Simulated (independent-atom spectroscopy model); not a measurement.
**X-ray reflectivity of Si / Al₂O₃**

Calculated: specular X-ray reflectivity by Parratt recursion with Névot-Croce roughness and Henke factors; no beam divergence or background; θ is the grazing angle of incidence, not 2θ. Photon energy 17479.3 eV; layers from the top.

```
layer  density (g/cm³)  thickness (nm)  roughness of its top (nm)
   Si             2.31            2.58                       0.82
Al₂O₃             3.95       substrate                       0.84
```

```tsv
θ (°)	log₁₀ R
0.1	0.00
0.15	-1.01
0.2	-2.01
0.25	-2.75
0.3	-3.48
0.35	-4.29
0.4	-5.09
0.45	-5.07
0.5	-4.95
0.55	-4.98
0.6	-5.10
0.65	-5.28
0.7	-5.52
0.75	-5.80
0.8	-6.12
0.85	-6.49
0.9	-6.89
0.95	-7.34
1	-7.85
1.05	-8.42
```

The reflectivity stays below one half from 0.15° on. Away from its ends the grid shows 1 minimum deeper than 0.02 in log₁₀ R, and log₁₀ R is -8.4 at 1.05°.
